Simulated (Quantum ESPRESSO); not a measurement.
Field gradients of Hf₂SO₃ from PBE PAW (JTH datasets; density from pw.x of a modified build of Quantum ESPRESSO, gradients reconstructed from it by a script), 22.5 Ha, k-mesh 6×6×5 through Γ:

```xyz
6
Lattice="3.5546 0.0000 0.0000 0.0000 3.8982 0.0000 0.0000 0.0000 6.2427" Properties=species:S:1:pos:R:3 pbc="T T T"
Hf     1.7773     1.9491     2.5145
Hf     0.0000     0.0000     0.1597
S      0.0000     1.9491     4.2377
O      0.0000     1.9491     1.1333
O      1.7773     0.0000     5.6119
O      1.7773     0.0000     1.9496
```
The cell was made here from a computed Materials Project entry: one of 4 O replaced by S, cell and atoms relaxed (PBE without dispersion, pw.x of Quantum ESPRESSO, symmetry kept). The parent is HfO2 in P4₂/nmc. The swapped cell is a model, not a known phase. Stability against distortions was not tested. The run has no spin polarisation.

Vzz is the sum of three terms, each taken along its main axis: the smooth valence density, the ions (nucleus and frozen core) with the augmentation charges of all other spheres, and the all-electron minus smooth density in the atom's own sphere. The split hangs on the datasets.  Cores are frozen. Against all-electron runs on small test molecules, this scheme's |Vzz| missed by −3 % on S, −2 to +6 % on O. Hf had no test against all-electron runs. Spin–orbit coupling is left out, a limit on Hf.

```csv
site,smooth valence density,ions and other spheres,own sphere,Vzz (a.u.)
Hf1 (atom 1),-0.083,0.078,[?],[?]
Hf2 (atom 2),-0.216,0.190,[?],[?]
S (atom 3),-0.158,0.160,[?],[?]
O1 (atom 4),-0.022,0.001,[?],[?]
O2 (atom 5),-0.011,-0.075,[?],[?]
O3 (atom 6),0.129,-0.176,[?],[?]
```

Problem. Complete the blanks.

Solution. 
- Hf1 (atom 1), own sphere: -2.206
- Hf1 (atom 1), Vzz (a.u.): -2.211
- Hf2 (atom 2), own sphere: -4.941
- Hf2 (atom 2), Vzz (a.u.): -4.967
- S (atom 3), own sphere: 0.204
- S (atom 3), Vzz (a.u.): 0.205
- O1 (atom 4), own sphere: -0.060
- O1 (atom 4), Vzz (a.u.): -0.080
- O2 (atom 5), own sphere: -0.271
- O2 (atom 5), Vzz (a.u.): -0.357
- O3 (atom 6), own sphere: -0.132
- O3 (atom 6), Vzz (a.u.): -0.179
